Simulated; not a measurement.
Si (diamond, space group No. 227) under volume change, PBEsol in a plane-wave PAW code, scaled uniformly.

```tsv
V (Å³/atom)	E − E(relaxed) (meV/atom)	P (GPa)	gap on the k-mesh (eV)
18.248	56.0	10.80	0.29
18.849	…	…	…
19.451	…	…	…
20.053	0.0	0.00	0.47
20.654	5.0	-2.61	0.53
21.256	19.1	-4.84	0.58
21.857	40.9	-6.73	0.62
```

Problem. Fill in the missing entries.

Solution. 
- 18.849, E − E(relaxed) (meV/atom): 23.5
- 18.849, P (GPa): 6.62
- 18.849, gap on the k-mesh (eV): 0.35
- 19.451, E − E(relaxed) (meV/atom): 5.6
- 19.451, P (GPa): 3.05
- 19.451, gap on the k-mesh (eV): 0.42

Problem. What does a third-order Birch–Murnaghan fit give for V₀, B₀ and B′?

Solution. V₀ = 20.05 Å³/atom, B₀ = 93.7 GPa, B′ = 4.2.

Problem. How does the gap respond to pressure near equilibrium?

Solution. dE_g/d ln V ≈ 1.9 eV, so dE_g/dP = −(dE_g/d ln V)/B₀ ≈ -20 meV/GPa (for the gap sampled on this mesh).

Space group Fd-3m (diamond). Symmetry was held in the PBEsol relaxation.

Potentials: the earlier of the program's two PAW sets. The files were generated under PBE; for other functionals the program regenerates the frozen cores, and for LDA and PBEsol the local potential too.
